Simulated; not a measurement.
Is this TePb4Se3 stable against decomposition?

Theory: DFT PBE, scalar-relativistic, plane waves, PAW. All cells share a 420 eV cutoff and Γ-centred k meshes spaced at most about 0.3 Å⁻¹ (2π included). No spin polarisation.

Formation energies are uncorrected and refer to the elements' standard structures at the same level.

These are static total energies at zero pressure. These runs have no spin–orbit coupling, which can matter for Pb and Te. The reference forms of Se and Te are held partly by dispersion forces, which this level lacks.

The competitors are the elements and 6 reference phases of this chemical system (from databases or known types: PbSe, Te3Se, TePb, TePb2Se, TeSe, TeSe2), relaxed at the same level; other known phases may be missing.

The candidate was reached from: Te and Se ordered on rock salt sites.

```cif
data_structure
_symmetry_space_group_name_H-M 'P 1'
_symmetry_Int_Tables_number 1
_cell_length_a 7.7277
_cell_length_b 7.7277
_cell_length_c 7.7277
_cell_angle_alpha 131.714
_cell_angle_beta 131.714
_cell_angle_gamma 70.680
_cell_volume 251.90
loop_
_atom_site_label
_atom_site_type_symbol
_atom_site_fract_x
_atom_site_fract_y
_atom_site_fract_z
_atom_site_occupancy
Te1 Te 0.50000 0.50000 0.00000 1
Pb1 Pb 0.00000 0.50000 0.50000 1
Pb2 Pb 0.75836 0.75836 0.00000 1
Pb3 Pb 0.50000 0.00000 0.50000 1
Pb4 Pb 0.24164 0.24164 0.00000 1
Se1 Se 0.75000 0.25000 0.50000 1
Se2 Se 0.25000 0.75000 0.50000 1
Se3 Se 0.00000 0.00000 0.00000 1
```

Question: Into what would it decompose?

Answer: Its formation energy is -0.506 eV/atom. The lowest competing mixture at this composition is this:

| phase | space group | source | share of atoms | ΔE_f (eV/atom) |
| --- | --- | --- | --- | --- |
| PbSe | Fm-3m (No. 225) | Materials Project | 0.7500 | -0.565 |
| TePb | Fm-3m (No. 225) | textbook type | 0.2500 | -0.408 |

The mixture lies at -0.526 eV/atom, and the candidate lies 20 meV/atom above it. The candidate matches no cell in the subsets of the Crystallography Open Database and the Materials Project at hand. Such a margin is small enough for a metastable phase. Whether it is a true minimum wasn't tested by phonons.
